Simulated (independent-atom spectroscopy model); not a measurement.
X-ray reflectivity of MoS₂ / In / Si

Model calculation of the specular X-ray reflectivity by Parratt recursion with Névot-Croce roughness and Henke factors; no beam divergence or background; θ is the grazing angle of incidence, not 2θ. Photon energy 8047.8 eV; layers from the top.

```
layer  density (g/cm³)  thickness (nm)  roughness of its top (nm)
 MoS₂             4.79             2.7                       0.65
   In             6.81            14.5                       0.64
   Si             2.33       substrate                       0.33
```

(θ (°), log₁₀ R): (0.100, -0.02), (0.150, -0.03), (0.200, -0.05), (0.250, -0.07), (0.300, -0.13), (0.350, -0.31), (0.400, -0.90), (0.450, -1.92), (0.500, -1.48), (0.550, -1.67), (0.600, -2.45), (0.650, -3.35), (0.700, -2.47), (0.750, -2.47), (0.800, -2.96), (0.850, -4.54), (0.900, -3.32), (0.950, -3.05), (1.000, -3.26), (1.050, -4.07), (1.100, -4.24), (1.150, -3.54), (1.200, -3.45), (1.250, -3.75), (1.300, -4.78), (1.350, -4.52), (1.400, -3.89), (1.450, -3.82), (1.500, -4.09), (1.550, -4.95), (1.600, -5.10), (1.650, -4.35), (1.700, -4.23), (1.750, -4.43), (1.800, -5.04), (1.850, -5.59), (1.900, -4.88), (1.950, -4.69), (2.000, -4.81), (2.050, -5.22)

The reflectivity stays below one half from 0.35° on. Away from its ends the grid shows 7 minima deeper than 0.02 in log₁₀ R, and log₁₀ R is -5.2 at 2.05°.
